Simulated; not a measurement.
Input:

Input:
```yaml
crystal:
  lattice:
    - [0.0, 3.0156775959, 3.0156775959]
    - [3.0156775959, 0.0, 3.0156775959]
    - [3.0156775959, 3.0156775959, 0.0]
  atoms:
    - { symbol: Al, position: [0.0, 0.0, 0.0] }
    - { symbol: Al, position: [0.25, 0.25, 0.25] }
kpoints:
  mp_grid: { grid: [12, 12, 12] }
  band_path:
    path:
      - [[0.0, 0.0, 0.0], [0.5, 0.0, 0.5], [0.625, 0.25, 0.625]]  # Γ-X-U
      - [[0.375, 0.375, 0.75], [0.0, 0.0, 0.0], [0.5, 0.5, 0.5], [0.5, 0.25, 0.75], [0.5, 0.0, 0.5]]  # K-Γ-L-W-X
    npoints: 18
hamiltonian:
  xc: r2scan
  pseudopotentials: { kind: paw }
scf:
  n_extra_bands: 8
  convergence: { dr2_threshold: 0.0000000001 }
  occupations: { method: gaussian, width: 0.1 }
checkpoint: { write: metal.run }
output:
  forces: true
  stress: true
  eigenvalues: true
  cutoff_correction: 700 eV
  dos:
    e_range: [-15.0, 12.0]
    de: 0.05
    nscf_kmesh: { grid: [18, 18, 18] }
    projected: { site_lists: { cell: [Al] } }
```

Output (shortened):

```
Pseudopotential: Al, paw, valence charge 3
Functional definition: r2SCAN
Crystal: 2 atoms, lattice volume = 54.851 Å³
Basis set: ecut = 500 eV, 1411 PW (Γ), exchange–correlation on 128×128×128 points (64 copies of the dense FFT grid, shifted against one another)
Bands: 11, of which v1, the nominal top of the filled ones, is band 3 counted from 1 (2 counted from 0)
Symmetry: 48 space group operations
Space group: Fd-3m (ITA 227), of the structure as read, at distance tolerance 3.8e-5 Å
k-points: 72 of 1728
SCF iter   1: F=—  HF=-1079.187947 eV  |F-HF|=—  |Δ(HF+E_count)|=         —  Δρ=1.80e-3  dr2=2.30e-3  dr2_τ=4.30e-3  ethr=1.77e-3  ⟨swp⟩=5.4  Hψ=5764  notcnv=0  defer=23
preconditioner: auto → none
SCF iter   2: F=—  HF=-1079.196366 eV  |F-HF|=—  |Δ(HF+E_count)|=   8.42e-3  Δρ=1.31e-3  dr2=1.14e-3  dr2_τ=5.60e-6  ethr=3.83e-5  ⟨swp⟩=2.0  Hψ=1911  notcnv=0  defer=152
SCF iter   3: F=—  HF=-1079.196373 eV  |F-HF|=—  |Δ(HF+E_count)|=   6.95e-6  Δρ=1.36e-4  dr2=6.38e-6  dr2_τ=3.58e-7  ethr=1.89e-5  ⟨swp⟩=2.4  Hψ=802  notcnv=0  defer=152
SCF iter   4: F=—  HF=-1079.196409 eV  |F-HF|=—  |Δ(HF+E_count)|=   3.52e-5  Δρ=3.63e-5  dr2=6.54e-7  dr2_τ=6.35e-9  ethr=1.06e-7  ⟨swp⟩=2.0  Hψ=813  notcnv=0  defer=152
SCF iter   5: F=—  HF=-1079.196410 eV  |F-HF|=—  |Δ(HF+E_count)|=   1.44e-6  Δρ=3.65e-6  dr2=4.87e-9  dr2_τ=4.34e-11  ethr=1.09e-8  ⟨swp⟩=2.0  Hψ=807  notcnv=0  defer=152
SCF iter   6: F=-1079.196410 eV  HF=-1079.196410 eV  |F-HF|=3.50e-11  |Δ(HF+E_count)|=   1.00e-8  Δρ=2.49e-7  dr2=6.07e-11  dr2_τ=2.39e-13  ethr=1.67e-12  ⟨swp⟩=8.0  Hψ=4936  notcnv=0
SCF 1 converged in 6 iterations: F = -1079.196410 eV  dr2 = 6.07e-11
NSCF: frozen V_eff on 110 k-points
NSCF: frozen V_eff on 195 k-points
SCF converged after 6 iterations
Free energy (F): -1079.196410 eV
Harris-Foulkes:  -1079.196410 eV  (|F-HF|=3.50e-11)
Internal energy: -1079.187028 eV  (E = F + TS)
E sigma→0 (E₀):  -1079.191719 eV
Entropy (-TS):   -0.009382 eV (-4.691 meV/atom)
Estimated correction to a cutoff of 700 eV: -0.000525 eV
Fermi energy:    2.713937 eV
--- Per-component energies (eV) ---
  E_band       = -3.324368
  E_kinetic    = 40.234212
  E_local      = -14.211367  (includes V_loc(G=0)·N_el)
  E_nonlocal   = 21.276432
  E_hartree    = 5.421841
  E_xc         = -69.609679
  E_vxc        = -56.589196  (∫ρ·V_xc dr)
  E_paw        = -946.431155  (= ΣΔE_a)
  E_vpaw       = -7.058974  (= ΣTr[D̂ρ^β])
  E_aug_tail   = -0.000002  (compensation charges beyond the density's cutoff)
  E_vtau       = 2.180812  (kinetic-family band-sum trace: ∫τ·v_τ [+ j·A + Jᵃ·Aᵃ] dr)
  E_ewald      = -115.747094
  E_core_change = -0.120216  (= ΣΔE_core)
  E_smearing   = -0.009382  (= −TS)
  E_closure    = 0.000000  (closes the sum)
  Σ components = -1079.196410   (vs F -1079.196410, Δ=0.00e0)
  [band-id]    e_kinetic+e_local+e_nonlocal+2·e_hartree+e_vxc+e_vpaw+e_augmentation_tail+e_vtau = -3.324399   (vs E_band -3.324368, Δ=-3.11e-5)
--- Forces (eV/Å), atoms counted from 1 ---
  atom   1  Al     0.00000000     0.00000000     0.00000000
  atom   2  Al     0.00000000     0.00000000     0.00000000
  max |Σ_I F_I| component: 1.30e-16 eV/Å
--- Stress (GPa, compression-positive) ---
       -0.000127       0.000000       0.000000
        0.000000      -0.000127       0.000000
        0.000000       0.000000      -0.000127
  P = ⅓ Tr σ = -0.0001 GPa (-0.001 kbar)
--- Band table (eV; the first three rows and the last of 72) ---
  k-point 0: bands = ["-5.5618", "4.9876", "4.9876", "4.9876", "6.9323", "6.9323", "6.9323", "8.7238", "11.0536", "11.0536", "11.4456"]
  k-point 1: bands = ["-5.4801", "4.2229", "4.8418", "4.8418", "7.1005", "7.1416", "7.1416", "9.1733", "10.7908", "10.7908", "11.7992"]
  k-point 2: bands = ["-5.2373", "2.8647", "4.5476", "4.5476", "7.0184", "7.5425", "7.5425", "10.2422", "10.4482", "10.4482", "12.3939"]
  k-point 71: bands = ["-1.6309", "-1.6309", "1.2696", "1.2696", "8.2711", "8.2711", "9.1846", "9.1846", "14.1801", "14.1801", "16.2996"]
```

Cost: around 9 core-seconds (rough) on shared cores.

The start of the workflow was typed in or built on a structure type; neither database checked (COD, Materials Project) lists it. It is not the phase usual at ambient conditions (space group No. 225). Symmetry was held in the r²SCAN relaxation. At this level the phase is mechanically unstable.

Potentials: the later of the program's two PAW sets.

The program is a plane-wave DFT code.
